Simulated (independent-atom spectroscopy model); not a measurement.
Angle-resolved photoemission from 0.48 nm SiO₂ on GaN

Model calculation of the angle-resolved photoelectron peak ratio of a uniform film on a substrate, with effective attenuation lengths from TPP-2M inelastic mean free paths (nominal band gaps) corrected for elastic scattering by the single-scattering albedo, Dirac-Hartree-Slater cross sections, magic-angle geometry in the dipole approximation. Angles are from the surface normal. Film SiO₂ (2.16 g/cm³) on GaN (6.15 g/cm³), photon energy 1486.7 eV, peaks O 1s (film) and Ga 2p3/2 (substrate).

Attenuation lengths: 2.61 nm for the film peak in the film, 1.19 nm for the substrate peak in the film and 0.707 nm in the substrate.

The ratio is R = R∞·[1 − exp(−d/(L_f cos θ))]/exp(−d/(L_s cos θ)), with L_f and L_s the first two lengths and R∞ = 0.4936 the ratio of the bulk signals, which holds the third.

```
emission angle (°)  film/substrate ratio
                 0                 0.124
                10                 0.127
                20                 0.135
                30                 0.150
                40                 0.178
                45                 0.200
                50                 0.230
                55                 0.273
```
